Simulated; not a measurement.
# ⁶³Cu nuclear quadrupole resonance in NaNbCu₂S₄

Cell: a computed structure from the Materials Project (it need not be an observed phase), taken as it stands.

Space group Ama2 (No. 40); a = 7.6730, b = 18.5140, c = 5.5951 Å.

```
site  Wyckoff  site symmetry       x       y       z
  Na       4b            m..  0.7500  0.6697  0.3329
  Nb       4b            m..  0.7500  0.8900  0.7773
 Cu5       4a            ..2  0.0000  0.0000  0.7613
 Cu7       4b            m..  0.7500  0.8959  0.2750
  S9       4b            m..  0.7500  0.2939  0.5334
 S11       8c              1  0.9926  0.8960  0.5289
 S13       4b            m..  0.2500  0.0041  0.0086
```

One atom of each set is listed; the run and its k-mesh use a cell of 16 atoms with edges of 7.67, 9.67, 9.67 Å.

Computed with an electronic-structure code: DFT, r2SCAN, plane waves and PAW, scalar-relativistic, 500 eV cutoff, Γ-centred 4×5×5 k-points, Fermi–Dirac smearing 0.02 eV.

⁶³Cu: I = 3/2, Q = -220.0 mb (year-2017 value). Static lattice, zero field.

(1) At which frequencies do the ⁶³Cu NQR lines lie?

(2) And for ⁶⁵Cu (I = 3/2, Q = -204.0 mb) on Cu7?

## Answers

(1) For I = 3/2 there is one line, ν = (|C_Q|/2)(1 + η²/3)^½.

```
site  atoms  V_zz (10²¹ V/m²)  C_Q (MHz)     η  line frequencies (MHz)
 Cu5      2             -1.27       6.74  0.96                    3.86
 Cu7      2             -2.16       11.5  0.45                    5.93
```

(2) C_Q scales with Q to 10.6 MHz, with lines at 5.50 MHz.

The largest force is 0.3 eV/Å, so the atoms aren't at the calculated equilibrium and relaxing them would move these values.

Hardware: 1 thread of Arm Neoverse V1 (aarch64; 8 cores open to the job, memory cap 2.5 GiB, no GPU), a shared host with a load of 0.3 a core. Wall time 6.9 min, CPU time 6.9 min, peak memory 2.2 GiB.
